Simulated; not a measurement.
An input:

Input:
```yaml
crystal:
  lattice:
    - [-3.352216727, 3.352216727, 2.7175981771]
    - [3.352216727, -3.352216727, 2.7175981771]
    - [3.352216727, 3.352216727, -2.7175981771]
  atoms:
    - { symbol: Zr, position: [0.653879435, 0.153879435, 0.80775887] }
    - { symbol: Zr, position: [0.346120565, 0.846120565, 0.19224113] }
    - { symbol: Zr, position: [0.153879435, 0.346120565, 0.5] }
    - { symbol: Zr, position: [0.846120565, 0.653879435, 0.5] }
    - { symbol: Ga, position: [0.25, 0.25, 0.0] }
    - { symbol: Ga, position: [0.75, 0.75, 0.0] }
kpoints:
  mp_grid: { grid: [10, 10, 10] }
  band_path:
    path:
      - [[0.0, 0.0, 0.0], [0.0, 0.0, 0.5], [-0.5, 0.5, 0.5], [0.0, 0.0, 0.0], [0.4143033113, 0.4143033113, -0.4143033113]]  # Γ-X-M-Γ-Z
      - [[-0.4143033113, 0.5856966887, 0.4143033113], [-0.5, 0.5, 0.5]]  # Z_0-M
      - [[0.0, 0.0, 0.5], [0.25, 0.25, 0.25], [0.0, 0.5, 0.0], [0.0, 0.0, 0.0]]  # X-P-N-Γ
    npoints: 14
hamiltonian:
  xc: r2scan
  pseudopotentials: { kind: paw }
scf:
  n_extra_bands: 12
  convergence: { dr2_threshold: 0.0000000001 }
  occupations: { method: gaussian, width: 0.1 }
checkpoint: { write: metal.run }
output:
  forces: true
  stress: true
  eigenvalues: true
  cutoff_correction: 700 eV
  dos:
    e_range: [-15.0, 12.0]
    de: 0.05
    nscf_kmesh: { grid: [15, 15, 15] }
    projected: { site_lists: { cell: [Ga, Zr] } }
```

Q: How many symmetry operations and irreducible k-points will the run report?

A: 16 operations, 102 of 1000 k-points.

Q: With a cutoff of 500 eV, how many plane waves at Γ?

A: 3089.

It took roughly 2.8 core-minutes on shared server cores.

Space group I4/mcm. The workflow started from a Materials Project entry (that database holds measured and hypothetical structures alike); the Crystallography Open Database files this formula in space group No. 140, but the cells were not matched. Whether it is the stable phase at ambient conditions was not checked. Symmetry was held in the r²SCAN relaxation; its stability against distortions is not shown here. The run is not spin-polarised.

Potentials: the later of the program's two PAW sets.

The program is a plane-wave DFT code.
